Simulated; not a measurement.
**Varying the input for ScB2**

The reference input for the program (plane-wave DFT with PAW):

```yaml
crystal:
  lattice:
    - [3.1499999905, 0.0, 0.0]
    - [-1.5749999953, 2.7279800137, 0.0]
    - [0.0, 0.0, 3.52]
  atoms:
    - { symbol: Sc, position: [0.0, 0.0, 0.0] }
    - { symbol: B, position: [0.3333333333, 0.6666666667, 0.5] }
    - { symbol: B, position: [0.6666666667, 0.3333333333, 0.5] }
basis:
  ecutwfc: 420
kpoints:
  mp_grid: { grid: [6, 6, 4] }
hamiltonian:
  xc: pbe
scf:
  occupations: { method: gaussian, width: 0.1 }
output:
  forces: true
  stress: true
  eigenvalues: true
```

Command:

```bash
dft run input.yaml --threads 1 --pin off --max-ram 1331MiB --backend cpu --events-out ev --progress --plain --runs-dir out
```

The run converges in 6 SCF iterations on 21 irreducible k-points: pressure -0.91 GPa, no gap.

Settings here are deliberately varied, not converged. Each trial's input is given as a difference from the reference's; energies are extrapolated to zero smearing where there is one, and pressure is positive in compression. Charged cells sit in a uniform background, and their pressures hang on that convention.

Trial 1:

```diff
 kpoints:
-  mp_grid: { grid: [6, 6, 4] }
+  mp_grid: { grid: [1, 7, 5], shift: [0.74, 0.4, 0.7] }
 scf:
+  max_iter: 30
+  convergence: { dr2_threshold: "1e-8 eV" }
 output:
+  dos: { projected: true }
+accuracy: high
```

The run converges in 6 SCF iterations on 35 irreducible k-points: energy 85.4 meV per atom below the reference, pressure -0.65 GPa, largest force 0.389 eV/Å, no gap. It warns that the SCF threshold is loose for the stress; that the mesh lowers the symmetry.

Trial 2:

```diff
 kpoints:
-  mp_grid: { grid: [6, 6, 4] }
+  mp_grid: { grid: [2, 1, 5] }
 hamiltonian:
-  xc: pbe
+  xc: pbesol
 scf:
+  convergence: { dr2_threshold: "1e-3 eV" }
```

The run converges in 6 SCF iterations on 6 irreducible k-points: pressure 3.93 GPa, largest force 1.346 eV/Å, no gap. It warns that the SCF threshold is loose for the forces; that the SCF threshold is loose for the stress; that the mesh lowers the symmetry.

Trial 3:

```diff
 crystal:
   atoms:
-    - { symbol: Sc, position: [0.0, 0.0, 0.0] }
+    - { symbol: Sc, position: [0.0, 0.0, 0.0], spin: 4.0 }
 basis:
-  ecutwfc: 420
+  ecutwfc: 180
 kpoints:
-  mp_grid: { grid: [6, 6, 4] }
+  mp_grid: { kspacing: 1.1 }
 scf:
-  occupations: { method: gaussian, width: 0.1 }
+  occupations: { method: tetrahedron_uncorrected }
+  lower_state_search: "off"
+  mixing: { beta: 0.36, ndim: 20, preconditioner: none }
+  max_iter: 52
 output:
+  populations: true
+magnetization:
+  spin_polarized: true
+  magnetic_field: [0, 0, 10]
```

The program refuses the input:

```text
Error: inconsistent input (magnetization.magnetic_field, magnetization.spin_polarized): is a list, and a spin_polarized run has one axis for its moments and the field — type the one component along it in T, or set noncollinear: true in place of spin_polarized: true
```

Next try, with these keys changed back:

```diff
 crystal:
   atoms:
-    - { symbol: Sc, position: [0.0, 0.0, 0.0], spin: 4.0 }
+    - { symbol: Sc, position: [0.0, 0.0, 0.0] }
 scf:
-  lower_state_search: "off"
 output:
-  populations: true
-magnetization:
-  spin_polarized: true
-  magnetic_field: [0, 0, 10]
```

The run converges in 7 SCF iterations on 6 irreducible k-points: energy 2.39 eV per atom above the reference, pressure 7.33 GPa (unreliable at so low a cutoff), no gap. It warns that the printed bands weren't solved further after the SCF; that the cutoff lies under the recommended one, 420 eV for these potentials.

Trial 4:

```diff
 crystal:
   atoms:
-    - { symbol: Sc, position: [0.0, 0.0, 0.0] }
+    - { symbol: Sc, position: [0.0, 0.0, 0.0], spin: 3.0 }
 kpoints:
-  mp_grid: { grid: [6, 6, 4] }
+  mp_grid: { grid: [1, 5, 3] }
 scf:
+  lower_state_search: "off"
 output:
+  populations: true
+magnetization:
+  spin_polarized: true
```

The run converges in 19 SCF iterations on 6 irreducible k-points: energy 874 meV per atom above the reference, pressure 7.87 GPa, largest force 1.636 eV/Å, no gap, cell moment 0.11 μB. It warns that the starting moments were lost; that the mesh lowers the symmetry.

Trial 5:

```diff
 scf:
-  occupations: { method: gaussian, width: 0.1 }
+  occupations: { method: gaussian, width: 0.11 }
```

The run converges in 6 SCF iterations on 21 irreducible k-points: energy 0.12 meV per atom below the reference, pressure -0.91 GPa, no gap.

Trial 6 (atom left out):

```diff
 crystal:
   atoms:
-    - { symbol: B, position: [0.3333333333, 0.6666666667, 0.5] }
 scf:
+  eigensolver: { mixed_precision: false }
+  max_iter: 58
```

The run converges in 6 SCF iterations on 21 irreducible k-points: pressure -0.75 GPa, no gap.

Trial 7:

```diff
 basis:
+  ecutrho_ratio: 6
 kpoints:
-  mp_grid: { grid: [6, 6, 4] }
+  mp_grid: { kspacing: 0.67 }
 hamiltonian:
-  xc: pbe
+  xc: lda
 scf:
-  occupations: { method: gaussian, width: 0.1 }
+  occupations: { method: fermi_dirac, width: 0.019 }
+  max_iter: 300
```

The run converges in 6 SCF iterations on 8 irreducible k-points: pressure -9.83 GPa, no gap.

Trial 8 (one atom moved):

```diff
 crystal:
   atoms:
-    - { symbol: Sc, position: [0.0, 0.0, 0.0] }
+    - { symbol: Sc, position: [0.0366571601, 0.0733143201, 0.0] }
-basis:
-  ecutwfc: 420
+basis: {}
 kpoints:
-  mp_grid: { grid: [6, 6, 4] }
+  mp_grid: { grid: [3, 3, 2] }
 hamiltonian:
+  pseudopotentials: { kind: nc }
+magnetization:
+  spin_polarized: true
+  initial_magnetization: 3.0
```

The run converges in 21 SCF iterations on 8 irreducible k-points: at 1116 eV, the cutoff that these potentials take when none is typed, pressure 0.62 GPa, largest force 1.360 eV/Å, no gap, cell moment 0.00 μB. It warns that the count of filled bands differs between k-points; that the starting moments were lost.

Trial 9 (strained):

```diff
 crystal:
   lattice:
-    - [3.1499999905, 0.0, 0.0]
-    - [-1.5749999953, 2.7279800137, 0.0]
-    - [0.0, 0.0, 3.52]
+    - [3.438921962, -0.0577873721, -0.1119467149]
+    - [-1.7695063133, 2.7177028251, 0.0369333792]
+    - [-0.125096012, -0.0245678938, 3.6629734697]
 scf:
-  occupations: { method: gaussian, width: 0.1 }
+  occupations: { method: gaussian, width: 0.15 }
```

The run converges in 6 SCF iterations on 76 irreducible k-points: energy 165 meV per atom above the reference, pressure -15.98 GPa, largest force 0.264 eV/Å, no gap.

Trial 10 (atoms moved):

```diff
 crystal:
   atoms:
-    - { symbol: Sc, position: [0.0, 0.0, 0.0] }
-    - { symbol: B, position: [0.3333333333, 0.6666666667, 0.5] }
-    - { symbol: B, position: [0.6666666667, 0.3333333333, 0.5] }
+    - { symbol: Sc, position: [0.0022311271, 0.0088014644, -0.0063764751] }
+    - { symbol: B, position: [0.3344453946, 0.6719238731, 0.4877593819] }
+    - { symbol: B, position: [0.6504081818, 0.3332923248, 0.4887162434] }
+total_charge: 0.5
 basis:
-  ecutwfc: 420
+  ecutwfc: 500
 kpoints:
-  mp_grid: { grid: [6, 6, 4] }
+  mp_grid: { grid: [3, 3, 1] }
 hamiltonian:
-  xc: pbe
+  xc: r2scan
+  dispersion: none
 scf:
-  occupations: { method: gaussian, width: 0.1 }
+  occupations: { method: tetrahedron }
+  max_iter: 20
```

The run converges in 8 SCF iterations on 5 irreducible k-points: pressure 28.40 GPa (with the neutralising background of the charged cell), largest force 0.681 eV/Å, no gap. It warns that the printed bands weren't solved further after the SCF; that forces and stress under tetrahedra may miss the energy's slope.

Wall time of the runs, where recorded: PBEsol single point (3 atoms), 1.6 s; LDA single point (3 atoms), 1.8 s; PBE single point (8 runs, 2 to 3 atoms), 1.1 to 11 s each; r2SCAN single point (3 atoms), 5.6 s. They ran on one thread (processor not recorded). Each time covers all that its run computed. The program was a development build.
